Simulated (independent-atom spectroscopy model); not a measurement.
# Dy₂TeO₆: electron backscattering and penetration

Material: Dy₂TeO₆, density 7.459 g/cm³ (from a DFT-relaxed cell). Monte Carlo simulation with 6000 electron tracks, free-atom Dirac elastic cross sections and the Joy-Luo stopping power; no straggling, secondaries or channelling.

Beam tilt 30° from the normal.

```csv
beam (keV),backscatter coefficient,mean exit energy / beam energy,depth holding 99 % of tracks (nm),median deposition depth (nm),radius holding 90 % of exits (nm)
5,0.39,0.72,150,41,78
15,0.42,0.74,790,230,450
50,0.44,0.76,5500,1600,3100
```

Run: 2.0 s of CPU time on 1 thread of Intel(R) Xeon(R) Processor @ 2.60GHz (shared host), peak memory 0.87 GiB.
